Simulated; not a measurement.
Task: Bulk modulus by a P(V) fit from PBEsol minus that from r²SCAN (% of the latter), each on its own relaxed cell (plane waves, PAW; no spin–orbit coupling, no Hubbard U), over 27 phases of the class «phosphides, arsenides and antimonides»: what sign and size do you expect?

Result: Mean 0 %, median -1 %, mean absolute 3 %; eight in ten lie between -4 and 5 %, and 33 % are above zero.

Some cases that may be named, with their rank among the 27 from the lowest: GaAs, P6_3mc (Ga on 2b, As on 2b, Ga on 2a, As on 2a) -5 % (rank 2); Ga2AsP, R3m (Ga on 3a, Ga on 3a, P on 3a, As on 3a) -4 % (rank 3); B6As, R-3m (B on 18h, B on 18h, As on 6c) -1 % (rank 12); CaZn2Sb2, P-3m1 (Ca on 1a, Zn on 2d, Sb on 2d) -1 % (rank 13); TiSb2, I4/mcm (Sb on 8h, Ti on 4a) 7 % (rank 26); Sb2Au, fluorite or antifluorite type 7 % (rank 27).

The phases are those computed here (of each formula those with measured values and the lowest at some level), not a balanced benchmark, and neither functional is the truth. Pairs that end in unlike spin orders or unlike minima (c/a over 6 % apart, 30 % for weakly bound crystals), magnets with 4f shells, solids of gases and phases set aside for tests are left out.

Built on a structure type that need not be the filed one of that space group: GaAs, P6_3mc (Ga on 2b, As on 2b, Ga on 2a, As on 2a). Not the usual ambient phase: GaAs, P6_3mc (Ga on 2b, As on 2b, Ga on 2a, As on 2a). Standing as an ambient phase not checked: Ga2AsP, R3m (Ga on 3a, Ga on 3a, P on 3a, As on 3a); CaZn2Sb2, P-3m1 (Ca on 1a, Zn on 2d, Sb on 2d); CaZn2Sb2, P-3m1 (Zn on 2d, Ca on 1a, Sb on 2d); B6As, R-3m (B on 18h, B on 18h, As on 6c); TiSb2, I4/mcm (Sb on 8h, Ti on 4a); Sb2Au, fluorite or antifluorite type. Perhaps ordered models of mixed-site phases: Ga2AsP, R3m (Ga on 3a, Ga on 3a, P on 3a, As on 3a). Unstable at this level: Sb2Au, fluorite or antifluorite type with PBEsol; Sb2Au, fluorite or antifluorite type with r²SCAN. All cells were relaxed under the symmetry of their starts (and spin orders); stability against distortions was not tested throughout. Named crystals with no word on spin ran without spin polarisation. Scalar-relativistic: spin–orbit coupling is off unless named, which matters more the heavier the elements.

Potentials: the later of the program's two PAW sets.

The program is a plane-wave DFT code.
